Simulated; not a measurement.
CuCl (zinc blende, F-43m) at seven volumes, DFT-HSE06 with PAW potentials, scaled uniformly. One row is withheld.

```json
[
 {"V (Å³/atom)": "18.395", "P (GPa)": "?", "gap on the k-mesh (eV)": "?"},
 {"V (Å³/atom)": "19.002", "P (GPa)": "3.32", "gap on the k-mesh (eV)": "2.42"},
 {"V (Å³/atom)": "19.608", "P (GPa)": "1.51", "gap on the k-mesh (eV)": "2.38"},
 {"V (Å³/atom)": "20.215", "P (GPa)": "0.00", "gap on the k-mesh (eV)": "2.35"},
 {"V (Å³/atom)": "20.821", "P (GPa)": "-1.26", "gap on the k-mesh (eV)": "2.32"},
 {"V (Å³/atom)": "21.427", "P (GPa)": "-2.31", "gap on the k-mesh (eV)": "2.29"},
 {"V (Å³/atom)": "22.034", "P (GPa)": "-3.18", "gap on the k-mesh (eV)": "2.27"}
]
```

Problem. Fit the shown pressures and predict the withheld one.

Solution. P = (3/2)B₀(x^(7/2) − x^(5/2))[1 + (3/4)(B′ − 4)(x − 1)] with x = (V₀/V)^(2/3). Least squares on the six rows gives V₀ = 20.214 Å³/atom, B₀ = 45.9 GPa, B′ = 5.07. At V = 18.395, x = 1.0649 and P = 5.50 GPa. The run itself gave 5.50 GPa.

Problem. Do the same for the gap.

Solution. A parabola in y = ln(V/V₀) gives E_g = 2.35 + (-1.1)y + (2)y² eV; at y = -0.0943 that is 2.47 eV. The run also gave 2.47 eV.

The cell was relaxed with HSE06 under the symmetry of its start. The run is not spin-polarised.

Potentials: the later of the program's two PAW sets.
